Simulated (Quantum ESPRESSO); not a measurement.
Ca(BH₄)₂ (changed cell): field gradients at the nuclei

```yaml
crystal:
  lattice:
    - [6.99263, 0.00000, 0.00000]
    - [0.00000, 6.99263, 0.00000]
    - [0.00000, 0.00000, 4.35050]
  atoms:
    - { symbol: Ca, position: [0.50000, 0.00000, 0.24711] }
    - { symbol: Ca, position: [0.00000, 0.50000, 0.75289] }
    - { symbol: B, position: [0.20049, 0.32016, 0.25623] }
    - { symbol: B, position: [0.32016, 0.79951, 0.74377] }
    - { symbol: B, position: [0.79951, 0.67984, 0.25623] }
    - { symbol: B, position: [0.67984, 0.20049, 0.74377] }
    - { symbol: H, position: [0.37446, 0.30242, 0.24003] }
    - { symbol: H, position: [0.30242, 0.62554, 0.75997] }
    - { symbol: H, position: [0.62554, 0.69758, 0.24003] }
    - { symbol: H, position: [0.69758, 0.37446, 0.75997] }
    - { symbol: H, position: [0.13801, 0.23830, 0.48510] }
    - { symbol: H, position: [0.23830, 0.86199, 0.51490] }
    - { symbol: H, position: [0.86199, 0.76170, 0.48510] }
    - { symbol: H, position: [0.76170, 0.13801, 0.51490] }
    - { symbol: H, position: [0.17082, 0.48840, 0.25456] }
    - { symbol: H, position: [0.48840, 0.82918, 0.74544] }
    - { symbol: H, position: [0.82918, 0.51160, 0.25456] }
    - { symbol: H, position: [0.51160, 0.17082, 0.74544] }
    - { symbol: H, position: [0.12506, 0.23763, 0.03106] }
    - { symbol: H, position: [0.23763, 0.87494, 0.96894] }
    - { symbol: H, position: [0.87494, 0.76237, 0.03106] }
    - { symbol: H, position: [0.76237, 0.12506, 0.96894] }
```
The cell was made here from a computed Materials Project entry: B3 and its equivalents moved by 0.04 Å along (0.08, 0.93, 0.37), space group kept. The parent is Ca(BH4)2 in P-4; whether this form has been observed was not checked. Stability against distortions was not tested.

Principal values are ordered |Vxx| ≤ |Vyy| ≤ |Vzz|, η = (Vxx − Vyy)/Vzz, and C_Q = eQVzz/h is given by its size. Cores are frozen. Against all-electron runs on small test molecules, this scheme's |Vzz| missed by −3 to +1 % on H. Ca had no test against all-electron runs.

Quadrupole moments taken as inputs (sizes, barn, from the tables of PySCF and pymatgen): ⁴³Ca 0.0408, ¹¹B 0.0406, ²H 0.00286.

### Question
What do the calculations give at each independent site (field gradients by the PAW reconstruction of the field gradient on a scalar-relativistic PBE ground state (a modified build of Quantum ESPRESSO, JTH datasets), 30 Ha, k-mesh 3×3×5 through Γ)?

### Answer
```
site                       site symmetry  Vzz (a.u.)   η_Q       ∣C_Q∣ (MHz)
-------------------------  -------------  ----------  ----  ----------------
Ca (atoms 1, 2)                        2       0.153  0.19       1.47 (⁴³Ca)
B (atoms 3, 4, 5, 6)                   1  under 0.02     –  under 0.19 (¹¹B)
H1 (atoms 7, 8, 9, 10)                 1       0.188  0.11         0.13 (²H)
H2 (atoms 11, 12, 13, 14)              1       0.173  0.15         0.12 (²H)
H3 (atoms 15, 16, 17, 18)              1       0.203  0.12         0.14 (²H)
H4 (atoms 19, 20, 21, 22)              1       0.154  0.17         0.10 (²H)
```
